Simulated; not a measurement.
**How far is this TaF from the hull?**

Level of theory: DFT PBE, scalar-relativistic, plane waves, PAW. All cells share a 420 eV cutoff and Γ-centred k meshes spaced about 0.3 Å⁻¹ or finer (0.25 for metals, 2π included). No spin polarisation.

Energies over the elements count from the elements' standard structures at the same level (F₂ as a molecule), with no fitted energy shifts.

These are static total energies at zero pressure. Weakly bound directions are ill-defined at this level, which has no dispersion term (TaF5 C2/m). Spin–orbit coupling, which can matter for Ta, is left out.

The competitors are the elements and 2 reference phases of this chemical system (from databases or known types: TaF3, TaF5), relaxed at the same level; other known phases may be missing.

The candidate was reached from: ZrBr type (C2/m).

```xyz
4
Lattice="2.4468 -1.5296 0.0000 2.4468 1.5296 0.0000 -1.5798 0.0000 8.5013" Properties=species:S:1:pos:R:3 pbc="T T T"
Ta    3.8054    0.0000    1.1911
Ta   -0.4916    0.0000    7.3102
F     0.5821    0.0000    2.6381
F     2.7317    0.0000    5.8633
```

The lowest competing mixture at this composition:

```csv
phase,space group,source,share of atoms,ΔE_f (eV/atom)
Ta,-,element,0.4000,-0.0011
TaF5,C2/m (No. 12),Materials Project,0.6000,-3.235
```

The lowest database cell of Ta (-0.0011) lies slightly below the reference, hence the non-zero entry.

Task: What are the hull's energy here, the candidate's formation energy and its margin?

Result: The hull lies at -1.941 eV/atom, the weighted sum of the last column. The candidate has -1.698 eV/atom, which is 0.24 eV/atom above it. The candidate matches no cell in the subsets of the Crystallography Open Database and the Materials Project at hand. The margin is far too high for a likely synthesis.
